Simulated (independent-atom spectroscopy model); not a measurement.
Calculated by the mixture rule from the Elam, Ravel and Sieber tables (narrow beam). Densities come from database cells, mostly DFT-relaxed, and some compounds are hypothetical. Photon energy 511 keV.

**Question.** Order these materials by narrow-beam half-value layer (mm), smallest first.
A. AlAg₃ (8.685 g/cm³)
B. CeZnGa (7.07 g/cm³)
C. AcClO (7.232 g/cm³)
D. HoMn₄Al₈ (4.947 g/cm³)

**Answer.** C (5.88), A (8.77), B (10.6), D (15.2).
